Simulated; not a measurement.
Each is relaxed and computed with r²SCAN in a plane-wave PAW code. Which is the only one with a gap?
(A) Sc3Si5, P-62c (Sc on 6g, Si on 6h, Si on 2b, Si on 2d)
(B) YSiNO2, P4/mmm (Y on 1b, Si on 1c, N on 1d, O on 2f)
(C) TiSi, Pnma (Ti on 4c, Si on 4c)
(D) CoSi2, fluorite or antifluorite type

B, YSiNO2, P4/mmm (Y on 1b, Si on 1c, N on 1d, O on 2f). YSiNO2: gap 2.08 eV (indirect); Sc3Si5: metal; TiSi: metal; CoSi2: metal. Typed or built starts, not in the databases checked: YSiNO2, P4/mmm (Y on 1b, Si on 1c, N on 1d, O on 2f); Sc3Si5, P-62c (Sc on 6g, Si on 6h, Si on 2b, Si on 2d). Standing as an ambient phase not checked: TiSi, Pnma (Ti on 4c, Si on 4c). All cells were relaxed under the symmetry of their starts (and spin orders); stability against distortions was not tested throughout. Rows with no word on spin ran without spin polarisation. Spin–orbit coupling is left out wherever it is not named.

Potentials: the earlier of the program's two PAW sets. The files were generated under PBE; for other functionals the program regenerates the frozen cores, and for LDA and PBEsol the local potential too.
